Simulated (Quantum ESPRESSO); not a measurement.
Band energies of GeS$_{2}$ monolayer at +1.5 % biaxial strain

```
CELL_PARAMETERS angstrom
      3.51211     0.00000     0.00000
      0.00000     3.51211     0.00000
      0.00000     0.00000    15.80000
ATOMIC_POSITIONS crystal
  S  0.00000 0.50000 0.91105
  S  0.50000 0.00000 0.08895
  Ge 0.00000 0.00000 0.00000
```

PBEsol (pw.x of Quantum ESPRESSO, ONCV potentials, scalar-relativistic); path MΓXM; energies in eV from the valence-band maximum.

```
k (1/Å)  point  band 9  band 10  band 11  band 12  band 13  band 14  band 15  band 16
-------  -----  ------  -------  -------  -------  -------  -------  -------  -------
0.00         M   -5.23    -3.23    -3.23    -2.89    -1.70     1.98     3.22     3.22
0.11             -5.23    -3.31    -3.22    -2.79    -1.66     1.99     3.28     3.29
0.21             -5.22    -3.45    -3.18    -2.60    -1.56     2.03     3.43     3.49
0.32             -5.19    -3.58    -3.11    -2.39    -1.42     2.15     3.67     3.75
0.42             -5.12    -3.69    -2.99    -2.18    -1.26     2.36     3.92     4.03
0.63             -4.81    -3.82    -2.65    -1.74    -0.98     2.89     4.33     4.42
0.74             -4.56    -3.83    -2.45    -1.49    -0.86     2.95     4.45     4.56
0.84             -4.25    -3.76    -2.27    -1.21    -0.75     2.72     3.91     4.81
0.95             -3.91    -3.62    -2.14    -0.93    -0.64     2.29     3.12     5.03
1.05             -3.57    -3.43    -2.07    -0.67    -0.53     1.82     2.46     5.31
1.26         Γ   -3.18    -3.18    -2.07    -0.40    -0.40     1.32     1.85     5.28
1.38             -3.39    -3.16    -2.07    -0.53    -0.39     1.44     2.07     5.34
1.49             -3.83    -3.11    -2.10    -0.84    -0.35     1.55     2.74     5.09
1.60             -4.20    -3.03    -2.24    -1.15    -0.29     1.62     3.57     4.80
1.71             -4.39    -2.94    -2.50    -1.38    -0.21     1.64     4.03     4.92
1.94             -4.47    -2.96    -2.75    -1.71    -0.07     1.59     4.16     5.05
2.05             -4.49    -3.02    -2.69    -1.84    -0.02     1.56     4.34     4.91
2.16         X   -4.50    -3.03    -2.67    -1.90     0.00     1.55     4.45     4.86
2.25             -4.48    -3.10    -2.75    -1.90    -0.07     1.70     4.51     4.76
2.34             -4.43    -3.40    -2.84    -1.91    -0.27     2.02     4.45     4.78
2.52             -4.32    -4.20    -2.89    -1.99    -0.85     2.41     3.94     4.64
2.61             -4.71    -4.04    -2.93    -2.10    -1.13     2.33     3.79     4.31
2.70             -4.98    -3.86    -2.98    -2.26    -1.34     2.20     3.67     3.96
2.79             -5.14    -3.67    -3.06    -2.46    -1.49     2.08     3.53     3.65
2.88             -5.21    -3.47    -3.14    -2.65    -1.60     2.01     3.38     3.41
3.05         M   -5.23    -3.23    -3.23    -2.89    -1.70     1.98     3.22     3.22
```

The PBEsol gap is indirect, 1.32 eV, from X to Γ; the smallest direct gap is 1.55 eV. The valence-band maximum lies 5.70 eV below the vacuum level.

Spin-orbit splittings are left out.

Geometry strained from the cell relaxed with PBEsol, atoms relaxed again.

This is a model layer cut from the bulk structure; whether it is stable on its own was not checked.
